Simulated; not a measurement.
# InSe under strain — 115In NMR of the central transition

Cell: a structure deposited in the COD, relaxed with PBE at fixed cell and then changed (z stretched by 2 %, ions relaxed).

```
In Se
1.0
     4.05000    0.00000    0.00000
    -2.02500    3.50740    0.00000
     0.00000    0.00000   17.26860
In Se
4 4
Cartesian
  0.0000 2.3383 2.9123
  2.0250 1.1691 11.5466
  0.0000 2.3383 5.7220
  2.0250 1.1691 14.3563
  0.0000 2.3383 10.2622
  2.0250 1.1691 1.6279
  0.0000 2.3383 15.6407
  2.0250 1.1691 7.0064
```

Sites (sets of like atoms) are named by element and the number of their first atom in this list.

Computed with an electronic-structure code: DFT, PBE, plane waves and PAW, scalar-relativistic, 420 eV cutoff, Γ-centred 13×13×3 k-points, Fermi–Dirac smearing 0.05 eV.

115In has I = 9/2 and Q = 772.0 mb (Pyykkö 2018); at 18.8 T its Larmor frequency is ν₀ = 176.5 MHz (from the bare nuclear moment; shielding lowers the observed one by a per cent or two). Only the quadrupole interaction is simulated: positions count from each site's isotropic chemical shift, and shift anisotropy, dipolar and J coupling are left out.

Simulated pattern of one In site (static powder, Gaussian broadening 80 kHz):

offset (kHz), height and a bar:
```
  -1158.7          1 
  -1111.1         13 ####
  -1063.4         69 #####################
  -1015.8        100 ##############################
   -968.2         74 ######################
   -920.5         56 #################
   -872.9         47 ##############
   -825.3         42 #############
   -777.7         39 ############
   -730.0         36 ###########
   -682.4         34 ##########
   -634.8         33 ##########
   -587.1         32 #########
   -539.5         30 #########
   -491.9         30 #########
   -444.3         29 #########
   -396.6         29 ########
   -349.0         28 ########
   -301.4         27 ########
   -253.7         28 ########
   -206.1         27 ########
   -158.5         27 ########
   -110.9         27 ########
    -63.2         27 ########
    -15.6         25 #######
     32.0         22 #######
     79.6         22 ######
    127.3         22 #######
    174.9         23 #######
    222.5         24 #######
    270.2         26 ########
    317.8         27 ########
    365.4         30 #########
    413.0         34 ##########
    460.7         39 ############
    508.3         52 ################
    555.9         71 #####################
    603.6         49 ###############
    651.2          9 ###
    698.8          0
```

Task: Which |C_Q| and η does the pattern imply?

Result: The pattern spans 1642 kHz before broadening and its centre of gravity is at -315 kHz, which fixes P_Q; the places of the horns and steps fix η. That gives P_Q = 200 MHz, |C_Q| = 200 MHz and η = 0.00. The sign of C_Q can't be read from the pattern.

An axis of threefold or higher order runs through In, so V_zz lies along it and η is zero.

Without spin–orbit coupling (the program notes it for In) the gradients can shift by some per cent, and by up to a factor of two, as the program warns. With a gap of 0.5 eV on this mesh, the gradients can still move by some per cent as the k-mesh gets denser.

The relaxation (6 steps) took 1.7 min of wall time (1.7 min of CPU time) and 0.94 GiB at its peak, on 1 thread of Intel Xeon 6975P-C (Granite Rapids) (x86_64; 16 cores open to the job, memory cap 3.0 GiB, no GPU), a shared host with a load of 0.5 a core.
